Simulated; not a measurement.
## Sensitivity of the gradients in PbS with an S vacancy to the input

This input was run with an electronic-structure code:

```yaml
crystal:
  lattice:
    - [0.0, 8.89725, 8.89725]
    - [8.89725, 0.0, 8.89725]
    - [8.89725, 8.89725, 0.0]
  atoms:
    - { symbol: Pb, position: [0.0, 0.0, 0.0] }
    - { symbol: Pb, position: [0.0, 0.0, 0.3333333333] }
    - { symbol: Pb, position: [0.0, 0.0, 0.6666666667] }
    - { symbol: Pb, position: [0.0, 0.3333333333, 0.0] }
    - { symbol: Pb, position: [0.0, 0.3333333333, 0.3333333333] }
    - { symbol: Pb, position: [0.0, 0.3333333333, 0.6666666667] }
    - { symbol: Pb, position: [0.0, 0.6666666667, 0.0] }
    - { symbol: Pb, position: [0.0, 0.6666666667, 0.3333333333] }
    - { symbol: Pb, position: [0.0, 0.6666666667, 0.6666666667] }
    - { symbol: Pb, position: [0.3333333333, 0.0, 0.0] }
    - { symbol: Pb, position: [0.3333333333, 0.0, 0.3333333333] }
    - { symbol: Pb, position: [0.3333333333, 0.0, 0.6666666667] }
    - { symbol: Pb, position: [0.3333333333, 0.3333333333, 0.0] }
    - { symbol: Pb, position: [0.3333333333, 0.3333333333, 0.3333333333] }
    - { symbol: Pb, position: [0.3333333333, 0.3333333333, 0.6666666667] }
    - { symbol: Pb, position: [0.3333333333, 0.6666666667, 0.0] }
    - { symbol: Pb, position: [0.3333333333, 0.6666666667, 0.3333333333] }
    - { symbol: Pb, position: [0.3333333333, 0.6666666667, 0.6666666667] }
    - { symbol: Pb, position: [0.6666666667, 0.0, 0.0] }
    - { symbol: Pb, position: [0.6666666667, 0.0, 0.3333333333] }
    - { symbol: Pb, position: [0.6666666667, 0.0, 0.6666666667] }
    - { symbol: Pb, position: [0.6666666667, 0.3333333333, 0.0] }
    - { symbol: Pb, position: [0.6666666667, 0.3333333333, 0.3333333333] }
    - { symbol: Pb, position: [0.6666666667, 0.3333333333, 0.6666666667] }
    - { symbol: Pb, position: [0.6666666667, 0.6666666667, 0.0] }
    - { symbol: Pb, position: [0.6666666667, 0.6666666667, 0.3333333333] }
    - { symbol: Pb, position: [0.6666666667, 0.6666666667, 0.6666666667] }
    - { symbol: S, position: [0.1666666667, 0.1666666667, 0.5] }
    - { symbol: S, position: [0.1666666667, 0.1666666667, 0.8333333333] }
    - { symbol: S, position: [0.1666666667, 0.5, 0.1666666667] }
    - { symbol: S, position: [0.1666666667, 0.5, 0.5] }
    - { symbol: S, position: [0.1666666667, 0.5, 0.8333333333] }
    - { symbol: S, position: [0.1666666667, 0.8333333333, 0.1666666667] }
    - { symbol: S, position: [0.1666666667, 0.8333333333, 0.5] }
    - { symbol: S, position: [0.1666666667, 0.8333333333, 0.8333333333] }
    - { symbol: S, position: [0.5, 0.1666666667, 0.1666666667] }
    - { symbol: S, position: [0.5, 0.1666666667, 0.5] }
    - { symbol: S, position: [0.5, 0.1666666667, 0.8333333333] }
    - { symbol: S, position: [0.5, 0.5, 0.1666666667] }
    - { symbol: S, position: [0.5, 0.5, 0.5] }
    - { symbol: S, position: [0.5, 0.5, 0.8333333333] }
    - { symbol: S, position: [0.5, 0.8333333333, 0.1666666667] }
    - { symbol: S, position: [0.5, 0.8333333333, 0.5] }
    - { symbol: S, position: [0.5, 0.8333333333, 0.8333333333] }
    - { symbol: S, position: [0.8333333333, 0.1666666667, 0.1666666667] }
    - { symbol: S, position: [0.8333333333, 0.1666666667, 0.5] }
    - { symbol: S, position: [0.8333333333, 0.1666666667, 0.8333333333] }
    - { symbol: S, position: [0.8333333333, 0.5, 0.1666666667] }
    - { symbol: S, position: [0.8333333333, 0.5, 0.5] }
    - { symbol: S, position: [0.8333333333, 0.5, 0.8333333333] }
    - { symbol: S, position: [0.8333333333, 0.8333333333, 0.1666666667] }
    - { symbol: S, position: [0.8333333333, 0.8333333333, 0.5] }
    - { symbol: S, position: [0.8333333333, 0.8333333333, 0.8333333333] }
total_charge: 2
kpoints:
  mp_grid: { grid: [2, 2, 2] }
scf:
  occupations: { method: cold, width: 0.2 }
hamiltonian:
  xc: pbe
  pseudopotentials: { kind: paw }
  dispersion: d3bjatm
output:
  forces: true
  stress: true
  populations: true
  efg: { quadrupole_moments_barn: { S: -0.0694 }, contact_densities: true }
```

```sh
dft run input.yaml --threads 4 --pin off --max-ram 8192MiB --backend cpu --events-out ev --progress --plain --runs-dir out
```

It converged. Of its output the block on the nuclei alone is shown, without the SCF iterations, energies, forces and stress (one atom of each set):

```
--- PAW observables at the nuclei: V_zz in 10²¹ V/m², potentials from the cell's mean, atoms counted from 1 ---
  atom   1  Pb V_zz =    +0.065421   η = 0.0000   by run symmetry: allowed
            electrostatic potential = -17478.082842 V   contact ρ = 16532709.847821 e/Å³
  atom   2  Pb V_zz =    +5.943863   η = 0.0000   by run symmetry: allowed
            electrostatic potential = -17477.739330 V   contact ρ = 16532665.322184 e/Å³
  atom   6  Pb V_zz =    -2.241388   η = 0.1751   by run symmetry: allowed
            electrostatic potential = -17478.036777 V   contact ρ = 16532716.857613 e/Å³
  atom  27  Pb V_zz =    +0.000000   η = 0.0000   by run symmetry: forbidden
            electrostatic potential = -17477.768288 V   contact ρ = 16532677.208112 e/Å³
  atom  28  S  V_zz =    +0.456435   η = 0.8830   by run symmetry: allowed   C_q = -0.7659 MHz
            electrostatic potential = -1636.433564 V   contact ρ = 19770.353190 e/Å³
  atom  31  S  V_zz =    +0.055746   η = 0.0000   by run symmetry: allowed   C_q = -0.0935 MHz
            electrostatic potential = -1636.481339 V   contact ρ = 19770.353343 e/Å³
  atom  41  S  V_zz =    +3.322364   η = 0.0000   by run symmetry: allowed   C_q = -5.5752 MHz
            electrostatic potential = -1636.227358 V   contact ρ = 19770.671486 e/Å³
```

(1) Can these gradients be trusted, and how do they compare with a run on standard settings?

## Answers

(1) Not as converged values. Against the standard input the change is `hamiltonian.dispersion`: not typed → d3bjatm; `scf.occupations.method`: fermi_dirac → cold; `scf.occupations.width`: 0.01 → 0.2. A site carries the number of its first atom; V_zz in 10²¹ V/m².

| site | atom | V_zz standard | η standard | V_zz here | η here |
| --- | --- | --- | --- | --- | --- |
| Pb1 | 1 | 0.067 | 0.00 | 0.065 | 0.00 |
| Pb2 | 2 | 3.46 | 0.00 | 5.94 | 0.00 |
| Pb6 | 6 | -1.83 | 0.15 | -2.24 | 0.18 |
| S28 | 28 | 0.39 | 0.50 | 0.46 | 0.88 |
| S31 | 31 | 0.023 | 0.00 | 0.056 | 0.00 |
| S41 | 41 | 3.01 | 0.00 | 3.32 | 0.00 |

The largest change of V_zz is on Pb2, from 3.46 to 5.94. In per cent, |V_zz| changes by +23 to +72 on Pb, +10 on S (all sites that start above 0.5). Where |V_zz| stays above 0.1, η moves most on S28, from 0.50 to 0.88. Sites without a gradient aren't listed. The dispersion term itself leaves the density as it is. SCF iterations: 9 and 10. In the changed run the smearing of 0.20 eV is wide against a gap of 0.1 eV, so its values aren't converged ones.

On the reference run: The defect repeats with the cell of 53 atoms, so it feels its images: sites between two images don't show the values beside a lone defect, and zeros or small values of η there can come from the images' arrangement. A uniform background compensates the cell's charge. Spin–orbit coupling is left out, which by the program's warning shifts gradients at and beside heavy atoms such as Pb by some per cent, and by up to a factor of two. With a gap of 0.1 eV on this mesh, small gradients can still move by 0.1 × 10²¹ V/m² or more as the k-mesh gets denser. The neighbours have not yet relaxed around the defect (largest force 0.33 eV/Å), so a real crystal will differ.

Run times: of two timed runs behind this (inputs of 53 atoms), the shorter took 60 s of wall time and the longer 61 s, on 4 threads of Arm Neoverse V1. The hosts were shared, so the times are rough. The program was a development build.
